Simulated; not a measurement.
A run. Input:

Input:
```yaml
crystal:
  lattice:
    - [5.1363498712, 1.8448368276, 0.0]
    - [-5.1363498712, 1.8448368276, 0.0]
    - [-4.237311847, 0.0, 7.1995269209]
  atoms:
    - { symbol: Ta, position: [0.849028447, 0.150971553, 0.8107620646] }
    - { symbol: Ta, position: [0.150971553, 0.849028447, 0.1892379354] }
    - { symbol: Sb, position: [0.1482941977, 0.8517058023, 0.534818835] }
    - { symbol: Sb, position: [0.8517058023, 0.1482941977, 0.465181165] }
    - { symbol: Sb, position: [0.4046998103, 0.5953001897, 0.1100676255] }
    - { symbol: Sb, position: [0.5953001897, 0.4046998103, 0.8899323745] }
kpoints:
  mp_grid: { grid: [12, 12, 6] }
hamiltonian:
  xc: r2scan
  pseudopotentials: { kind: paw }
scf:
  occupations: { method: gaussian, width: 0.05 }
relax:
  f_tol: 0.002
  max_steps: 60
  cell: { stress_tol: 0.008 }
output: { eigenvalues: true }
```

Output (shortened):

```
Pseudopotential: Ta, paw, valence charge 13
Pseudopotential: Sb, paw, valence charge 15
Functional definition: r2SCAN
Crystal: 6 atoms, lattice volume = 136.442 Å³
Basis set: ecut = 500 eV, 3465 PW (Γ), exchange–correlation on 160×160×256 points (64 copies of the dense FFT grid, shifted against one another)
Bands: 52, of which v1, the nominal top of the filled ones, is band 43 counted from 1 (42 counted from 0)
Symmetry: 4 space group operations
Space group: C2/m (ITA 12), of the structure as read, at distance tolerance 5.1e-5 Å
k-points: 242 of 864
SCF iter   1: F=—  HF=-45886.090663 eV  |F-HF|=—  |Δ(HF+E_count)|=         —  Δρ=6.63e-3  dr2=3.13e-2  dr2_τ=3.05e-2  ethr=1.77e-3  ⟨swp⟩=6.8  Hψ=53014  notcnv=0  defer=37
preconditioner: auto → Kerker (q_TF=auto, 2.526 Å⁻¹)
SCF iter   2: F=—  HF=-45886.207951 eV  |F-HF|=—  |Δ(HF+E_count)|=   1.17e-1  Δρ=4.36e-3  dr2=1.60e-2  dr2_τ=6.51e-4  ethr=3.64e-5  ⟨swp⟩=2.0  Hψ=25921  notcnv=0  defer=698
SCF iter   3: F=—  HF=-45886.215924 eV  |F-HF|=—  |Δ(HF+E_count)|=   7.97e-3  Δρ=6.29e-4  dr2=1.28e-3  dr2_τ=1.53e-4  ethr=1.86e-5  ⟨swp⟩=2.0  Hψ=23288  notcnv=0  defer=698
SCF iter   4: F=—  HF=-45886.216038 eV  |F-HF|=—  |Δ(HF+E_count)|=   1.14e-4  Δρ=2.68e-4  dr2=1.67e-4  dr2_τ=1.85e-5  ethr=1.49e-6  ⟨swp⟩=2.0  Hψ=14520  notcnv=0  defer=698
SCF iter   5: F=—  HF=-45886.216080 eV  |F-HF|=—  |Δ(HF+E_count)|=   4.20e-5  Δρ=1.06e-4  dr2=3.44e-5  dr2_τ=1.56e-6  ethr=1.94e-7  ⟨swp⟩=2.0  Hψ=15263  notcnv=0  defer=698
SCF iter   6: F=—  HF=-45886.216034 eV  |F-HF|=—  |Δ(HF+E_count)|=   4.62e-5  Δρ=3.17e-5  dr2=1.70e-6  dr2_τ=4.00e-8  ethr=4.00e-8  ⟨swp⟩=2.0  Hψ=15503  notcnv=0  defer=698
SCF iter   7: F=—  HF=-45886.216034 eV  |F-HF|=—  |Δ(HF+E_count)|=   5.62e-7  Δρ=8.99e-6  dr2=1.41e-7  dr2_τ=2.57e-9  ethr=1.98e-9  ⟨swp⟩=3.0  Hψ=21897  notcnv=0  defer=698
SCF iter   8: F=-45886.216034 eV  HF=-45886.216034 eV  |F-HF|=9.75e-10  |Δ(HF+E_count)|=   6.06e-8  Δρ=2.19e-6  dr2=1.10e-8  dr2_τ=3.64e-10  ethr=1.16e-10  ⟨swp⟩=10.5  Hψ=48726  notcnv=0
SCF 1 converged in 8 iterations: F = -45886.216034 eV  dr2 = 1.10e-8
relax step   1: F+E_penalty+E_count = -45886.21603428 eV  Δ(F+E_penalty+E_count) = +0.000e0 eV  max|allowed force component| = 8.375e-3 eV/Å  Δτ_max = 0.0000 Å  P = -0.007 GPa  Ω = 136.442 Å³  (8 SCF iters, dr2 threshold 1.00e-7 eV, accepted)
Crystal: 6 atoms, lattice volume = 136.484 Å³
iter 1 solved again at ethr=1.17e-7 eV; its pass at ethr=3.10e-3 eV (dr2=1.00e-4 eV) is discarded
SCF iter   1: F=—  HF=-45886.215251 eV  |F-HF|=—  |Δ(HF+E_count)|=         —  Δρ=2.30e-4  dr2=1.16e-4  dr2_τ=1.02e-3  ethr=1.17e-7  ⟨swp⟩=3.0  Hψ=55837  notcnv=0
preconditioner: auto → Kerker (q_TF=auto, 2.526 Å⁻¹)
SCF iter   2: F=—  HF=-45886.215932 eV  |F-HF|=—  |Δ(HF+E_count)|=   6.81e-4  Δρ=1.51e-4  dr2=4.80e-5  dr2_τ=8.90e-7  ethr=1.17e-7  ⟨swp⟩=2.0  Hψ=22588  notcnv=0
SCF iter   3: F=—  HF=-45886.215928 eV  |F-HF|=—  |Δ(HF+E_count)|=   4.14e-6  Δρ=4.54e-5  dr2=5.31e-6  dr2_τ=4.23e-7  ethr=5.58e-8  ⟨swp⟩=2.0  Hψ=15262  notcnv=0
SCF iter   4: F=—  HF=-45886.215874 eV  |F-HF|=—  |Δ(HF+E_count)|=   5.44e-5  Δρ=1.81e-5  dr2=5.31e-7  dr2_τ=7.81e-9  ethr=6.17e-9  ⟨swp⟩=2.0  Hψ=15644  notcnv=0
SCF iter   5: F=—  HF=-45886.215874 eV  |F-HF|=—  |Δ(HF+E_count)|=   1.22e-7  Δρ=8.08e-6  dr2=1.18e-7  dr2_τ=2.31e-9  ethr=6.17e-10  ⟨swp⟩=2.0  Hψ=15072  notcnv=0
SCF iter   6: F=-45886.215874 eV  HF=-45886.215874 eV  |F-HF|=5.68e-10  |Δ(HF+E_count)|=   1.93e-8  Δρ=1.70e-6  dr2=5.46e-9  dr2_τ=1.62e-10  ethr=1.58e-11  ⟨swp⟩=3.1  Hψ=55166  notcnv=0
SCF 2 converged in 6 iterations: F = -45886.215874 eV  dr2 = 5.46e-9
relax step   2: F+E_penalty+E_count = -45886.21587398 eV  Δ(F+E_penalty+E_count) = +1.603e-4 eV  max|allowed force component| = 2.914e-2 eV/Å  Δτ_max = 0.0026 Å  P = +0.007 GPa  Ω = 136.484 Å³  energy of the carried Pulay correction = -6.955e-6 eV  (6 SCF …
Crystal: 6 atoms, lattice volume = 136.448 Å³
iter 1 solved again at ethr=8.58e-8 eV; its pass at ethr=3.10e-3 eV (dr2=7.38e-5 eV) is discarded
SCF iter   1: F=—  HF=-45886.215675 eV  |F-HF|=—  |Δ(HF+E_count)|=         —  Δρ=1.76e-4  dr2=8.11e-5  dr2_τ=6.98e-4  ethr=8.58e-8  ⟨swp⟩=2.5  Hψ=55160  notcnv=0
preconditioner: auto → Kerker (q_TF=auto, 2.526 Å⁻¹)
SCF iter   2: F=—  HF=-45886.216123 eV  |F-HF|=—  |Δ(HF+E_count)|=   4.48e-4  Δρ=1.19e-4  dr2=3.22e-5  dr2_τ=5.55e-7  ethr=8.58e-8  ⟨swp⟩=2.0  Hψ=22514  notcnv=0
SCF iter   3: F=—  HF=-45886.216109 eV  |F-HF|=—  |Δ(HF+E_count)|=   1.39e-5  Δρ=3.44e-5  dr2=3.56e-6  dr2_τ=3.05e-7  ethr=3.74e-8  ⟨swp⟩=2.0  Hψ=15258  notcnv=0
SCF iter   4: F=—  HF=-45886.216058 eV  |F-HF|=—  |Δ(HF+E_count)|=   5.14e-5  Δρ=1.48e-5  dr2=3.75e-7  dr2_τ=4.89e-9  ethr=4.14e-9  ⟨swp⟩=2.0  Hψ=15462  notcnv=0
SCF iter   5: F=—  HF=-45886.216058 eV  |F-HF|=—  |Δ(HF+E_count)|=   7.38e-8  Δρ=6.45e-6  dr2=8.48e-8  dr2_τ=2.11e-9  ethr=4.36e-10  ⟨swp⟩=2.1  Hψ=14940  notcnv=0
SCF iter   6: F=—  HF=-45886.216058 eV  |F-HF|=—  |Δ(HF+E_count)|=   1.07e-8  Δρ=1.46e-6  dr2=3.93e-9  dr2_τ=2.53e-10  ethr=9.86e-11  ⟨swp⟩=3.0  Hψ=21166  notcnv=0
SCF iter   7: F=—  HF=-45886.216058 eV  |F-HF|=—  |Δ(HF+E_count)|=   1.34e-9  Δρ=5.09e-7  dr2=6.61e-10  dr2_τ=6.49e-11  ethr=4.57e-12  ⟨swp⟩=2.0  Hψ=16344  notcnv=0
SCF iter   8: F=—  HF=-45886.216058 eV  |F-HF|=—  |Δ(HF+E_count)|=  1.46e-10  Δρ=2.00e-7  dr2=7.43e-11  dr2_τ=4.26e-12  ethr=1.00e-12  ⟨swp⟩=2.0  Hψ=16202  notcnv=0
SCF iter  10: F=-45886.216058 eV  HF=-45886.216058 eV  |F-HF|=0.00e0  |Δ(HF+E_count)|=  1.46e-11  Δρ=1.65e-8  dr2=5.99e-13  dr2_τ=1.11e-14  ethr=1.00e-12  ⟨swp⟩=6.0  Hψ=49176  notcnv=0
SCF 3 converged in 10 iterations: F = -45886.216058 eV  dr2 = 5.99e-13
relax step   3: F+E_penalty+E_count = -45886.21605789 eV  Δ(F+E_penalty+E_count) = -2.361e-5 eV  max|allowed force component| = 3.250e-4 eV/Å  Δτ_max = 0.0006 Å  P = -0.001 GPa  Ω = 136.448 Å³  energy of the carried Pulay correction = -9.923e-7 eV  (10 SCF iters, accepted)
Crystal: 6 atoms, lattice volume = 136.448 Å³
iter 1 solved again at ethr=2.58e-8 eV; its pass at ethr=3.10e-3 eV (dr2=2.22e-5 eV) is discarded
SCF iter   1: F=—  HF=-45886.216109 eV  |F-HF|=—  |Δ(HF+E_count)|=         —  Δρ=7.07e-6  dr2=1.25e-9  dr2_τ=5.41e-10  ethr=2.58e-8  ⟨swp⟩=4.0  Hψ=92134  notcnv=0
preconditioner: auto → Kerker (q_TF=auto, 2.526 Å⁻¹)
SCF iter   2: F=—  HF=-45886.216059 eV  |F-HF|=—  |Δ(HF+E_count)|=   5.01e-5  Δρ=3.58e-6  dr2=3.16e-10  dr2_τ=3.38e-9  ethr=1.46e-12  ⟨swp⟩=3.6  Hψ=27034  notcnv=0
SCF iter   3: F=—  HF=-45886.216059 eV  |F-HF|=—  |Δ(HF+E_count)|=   2.01e-7  Δρ=1.26e-7  dr2=3.12e-12  dr2_τ=1.61e-11  ethr=1.00e-12  ⟨swp⟩=2.0  Hψ=16218  notcnv=0
SCF iter   4: F=-45886.216059 eV  HF=-45886.216059 eV  |F-HF|=1.46e-11  |Δ(HF+E_count)|=  1.82e-10  Δρ=2.56e-8  dr2=6.97e-13  dr2_τ=2.27e-13  ethr=1.00e-12  ⟨swp⟩=6.8  Hψ=54407  notcnv=0
SCF 4 converged in 4 iterations: F = -45886.216059 eV  dr2 = 6.97e-13
relax step   4: F+E_penalty+E_count = -45886.21605895 eV  Δ(F+E_penalty+E_count) = -1.062e-6 eV  max|allowed force component| = 3.255e-4 eV/Å  Δτ_max = 0.0000 Å  P = -0.001 GPa  Ω = 136.448 Å³  stress off target by 3.22e-3 GPa  SCF on the basis re-selected at …
basis re-selected at this cell: Δ(F+E_penalty+E_count) = -1.062e-6 eV, ΔP = +0.000 GPa vs the last step
the relaxation is at rest under the 4 symmetry operations that the run kept from its start: a minimum is not shown …
SCF converged after 4 iterations
Stability not checked: this state was not tested for a lower state beside it, because too few of the mixer's solves of this state at the end of the SCF gave a …
Free energy (F): -45886.216059 eV
Harris-Foulkes:  -45886.216059 eV  (|F-HF|=1.46e-11)
Internal energy: -45886.214845 eV  (E = F + TS)
E sigma→0 (E₀):  -45886.215452 eV
Entropy (-TS):   -0.001214 eV (-0.202 meV/atom)
Fermi energy:    14.313829 eV
--- Per-component energies (eV) ---
  E_band       = -817.488309
  E_kinetic    = 1564.988904
  E_local      = -6917.601194  (includes V_loc(G=0)·N_el)
  E_nonlocal   = 1486.977548
  E_hartree    = 3068.538601
  E_xc         = -920.264831
  E_vxc        = -857.545306  (∫ρ·V_xc dr)
  E_paw        = -35260.875489  (= ΣΔE_a)
  E_vpaw       = -2281.006905  (= ΣTr[D̂ρ^β])
  E_aug_tail   = 0.000157  (compensation charges beyond the density's cutoff)
  E_vtau       = 49.621240  (kinetic-family band-sum trace: ∫τ·v_τ [+ j·A + Jᵃ·Aᵃ] dr)
  E_ewald      = -8908.490128
  E_core_change = 0.511587  (= ΣΔE_core)
  E_smearing   = -0.001214  (= −TS)
  E_closure    = 0.000000  (closes the sum)
  Σ components = -45886.216059   (vs F -45886.216059, Δ=0.00e0)
  [band-id]    e_kinetic+e_local+e_nonlocal+2·e_hartree+e_vxc+e_vpaw+e_augmentation_tail+e_vtau = -817.488355   (vs E_band -817.488309, Δ=-4.58e-5)
--- Forces (eV/Å), atoms counted from 1 ---
  atom   1  Ta    -0.00026736     0.00000000     0.00032545
  atom   2  Ta     0.00026736     0.00000000    -0.00032545
  atom   3  Sb    -0.00017117     0.00000000    -0.00019830
  atom   4  Sb     0.00017117     0.00000000     0.00019830
  atom   5  Sb    -0.00030827     0.00000000     0.00009772
  atom   6  Sb     0.00030827     0.00000000    -0.00009772
  max |Σ_I F_I| component: 0.00e0 eV/Å
--- Stress (GPa, compression-positive) ---
       -0.001053       0.000000      -0.001586
        0.000000       0.000336       0.000000
       -0.001586       0.000000      -0.002055
  P = ⅓ Tr σ = -0.0009 GPa (-0.009 kbar)
--- Band table (eV; the first three rows and the last of 242) ---
  k-point 0: bands = ["-55.8183", "-55.8088", "-21.7347", "-21.7104", "-21.7100", "-21.6877", "-21.6864", "-21.5352", "-15.6868", "-15.6060", "-15.5795", "-15.5540", "-15.5152", "-15.4824", "-15.4761", "-15.4703", "-15.4657", "-15.4188", "-15.3510", …
  k-point 1: bands = ["-55.8183", "-55.8088", "-21.7345", "-21.7102", "-21.7098", "-21.6878", "-21.6866", "-21.5353", "-15.6868", "-15.6060", "-15.5795", "-15.5539", "-15.5152", "-15.4824", "-15.4762", "-15.4700", "-15.4656", "-15.4187", "-15.3513", …
  k-point 2: bands = ["-55.8183", "-55.8088", "-21.7341", "-21.7099", "-21.7096", "-21.6881", "-21.6871", "-21.5356", "-15.6868", "-15.6060", "-15.5794", "-15.5537", "-15.5151", "-15.4824", "-15.4762", "-15.4695", "-15.4656", "-15.4186", "-15.3519", …
  k-point 241: bands = ["-55.8183", "-55.8088", "-21.7353", "-21.7128", "-21.7093", "-21.6876", "-21.6872", "-21.5354", "-15.7197", "-15.6772", "-15.5666", "-15.5193", "-15.4948", "-15.4812", "-15.4660", "-15.4563", "-15.4347", "-15.4338", "-15.3578", …
--- Relaxed structure (3 steps of the walk, 2 accepted, 1 SCFs on fresh bases) ---
  F+E_penalty+E_count = -45886.21605895 eV   max|allowed force component| = 3.255e-4 eV/Å   (the final SCF, on the basis selected at the relaxed cell)
  cell:  # Å, volume = 136.4475 Å³
    - [5.13457576403627, 1.8452186895970044, -0.0007908161774644233]
    - [-5.13457576403627, 1.8452186895970044, 0.0007908161774644235]
    - [-4.23695674211242, 4.2827224824772445e-19, 7.201495364923391]
  atoms:
    - { symbol: Ta, position: [0.8489996961490198, 0.15100030385098018, 0.8107553905760867] }
    - { symbol: Ta, position: [0.15100030385097996, 0.84899969614902, 0.18924460942391313] }
    - { symbol: Sb, position: [0.1483358270606589, 0.8516641729393409, 0.5347845123211348] }
    - { symbol: Sb, position: [0.8516641729393409, 0.14833582706065895, 0.46521548767886506] }
    - { symbol: Sb, position: [0.4047364887944422, 0.5952635112055578, 0.11004996682968862] }
    - { symbol: Sb, position: [0.5952635112055575, 0.40473648879444235, 0.8899500331703112] }
```

Cost: very roughly 13 core-minutes on shared cores.

The first step of the workflow began from a Materials Project structure, measured or hypothetical; the Crystallography Open Database copy checked does not list it. Its standing as an ambient phase is unchecked. Symmetry was held in the r²SCAN relaxation; its stability against distortions is not shown here. No spin polarisation was allowed. Spin–orbit coupling is left out wherever it is not named.

Potentials: the later of the program's two PAW sets.

The program is a plane-wave DFT code.
